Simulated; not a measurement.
According to the unnamed program at the PBE+D3(BJ) level (PAW), BN in the hexagonal phase (P6_3mc; Pearson symbol hP12) relaxes to a = 2.506 Å, c = 19.800 Å. B on 2a has 3 nearest neighbours from 1.45 Å (trigonal planar); N on 2b has 3 nearest neighbours from 1.45 Å (trigonal planar); B on 2b has 3 nearest neighbours from 1.45 Å (trigonal planar); N on 2b has 3 nearest neighbours from 1.45 Å (trigonal planar). Its formation energy from the elements is -1.25 eV/atom, with no fitted shifts.

It is gapped at this level: 4.16 eV (indirect). The valence maximum lies on the K–Γ line, 7 % of the way from K and the conduction minimum at M (3 equivalent valleys). Electrons at the band edge weigh 0.26, 1.1, 2.7 mₑ (principal values).

The bulk modulus is 27.9 GPa.

The start of the workflow was typed in or built on a structure type. Its sites differ from those of the usual phase in this space group: another stacking or structure type. The cell was relaxed with PBE+D3(BJ) under the symmetry of its start; its stability against distortions is not shown here. The references are the lowest solids computed at this level, not always the standard phases (solids in place of the gases).

Potentials: the earlier of the program's two PAW sets.
